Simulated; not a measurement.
**From formation energies to a reaction energy: Ti3Si2Br**

Method: DFT PBE, scalar-relativistic, plane waves, PAW. All cells share a 420 eV cutoff and Γ-centred k meshes spaced about 0.3 Å⁻¹ or finer (0.25 for metals, 2π included). Spin is collinear in cells that carry moments; the others ran without spin or lost their moments.

Energies over the elements count from the elements' standard structures at the same level, with no fitted energy shifts. The references include crystalline Br.

All energies are static (0 K, no zero-point motion). No dispersion correction is applied, so the spacing and binding between layers, chains or molecules are poorly described (Ti3Si2Br P2_1/m, TiBr3 P-1). In such compounds of Ti a zero gap at this level may well be an artefact, since no Hubbard U is applied. The reference form of Br is held partly by dispersion forces, which this level lacks. The magnetic state reached may not be the lowest.

A trial structure of Ti3Si2Br (reached from: a relaxed cell, shaken at random and relaxed again; relaxed: space group P2_1/m (No. 11), a = 6.738 Å, b = 3.606 Å, c = 10.129 Å, β = 96.1°) has a formation energy of -0.569 eV/atom. It holds Si–Si chains (shortest 2.37 Å). At its composition the lowest mixture among the elements and 12 reference phases computed alike (known compounds that weren't computed, and may change it: Ti7Br16) consists of these:

```json
{"phase": "TiBr3 (P-1)", "source": "COD", "ΔE_f (eV/atom)": "-1.231"}
{"phase": "Ti5Si4 (P4_12_12)", "source": "Materials Project", "ΔE_f (eV/atom)": "-0.795"}
{"phase": "Ti5Si3 (P6_3/mcm)", "source": "COD", "ΔE_f (eV/atom)": "-0.775"}
```

Q: Write the balanced decomposition and find its energy per atom, per formula unit and per mole of formula units.

A: Balancing Ti, Si and Br gives 15 Ti3Si2Br → 5 TiBr3 + 6 Ti5Si4 + 2 Ti5Si3. The left side holds 90 atoms, and the products take 20/90 (TiBr3), 54/90 (Ti5Si4) and 16/90 (Ti5Si3) of them. The mixture therefore lies at 20/90 × (-1.231) + 54/90 × (-0.795) + 16/90 × (-0.775) = -0.888 eV/atom. The reaction energy is -0.888 − (-0.569) = -0.319 eV/atom. Times 6 atoms that is -1.914 eV per Ti3Si2Br, and times 96.485 it is -185 kJ per mole of Ti3Si2Br. Decomposition is downhill, so the trial structure is unstable against this mixture.
